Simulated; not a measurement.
A starting guess for ZrO2:

```
CELL_PARAMETERS angstrom
      0.00000     2.53713     2.53713
      2.53713     0.00000     2.53713
      2.53713     2.53713     0.00000
ATOMIC_POSITIONS crystal
  Zr 0.00000 0.00000 0.00000
  O  0.25000 0.25000 0.25000
  O  0.75000 0.75000 0.75000
```

**Question.** What pressure does DFT-PBE with PAW potentials find here?

**Answer.** 6.1 GPa.

**Question.** Cell and atoms are relaxed under the start's symmetry. What changes?

**Answer.** The volume grows by 2.5 % and the energy changes by -5 meV/atom; space group Fm-3m. Structure at the end of this first relaxation, on an 8×8×8 k-mesh:
```
CELL_PARAMETERS angstrom
      0.00000     2.55790     2.55790
      2.55790     0.00000     2.55790
      2.55790     2.55790     0.00000
ATOMIC_POSITIONS crystal
  Zr 0.00000 0.00000 0.00000
  O  0.25000 0.25000 0.25000
  O  0.75000 0.75000 0.75000
```

This is a known high-temperature phase of the composition, computed here at zero pressure and temperature. The PBE relaxation kept the symmetry of its start; its stability against distortions is not shown here. No spin polarisation was allowed.

Potentials: the later of the program's two PAW sets.
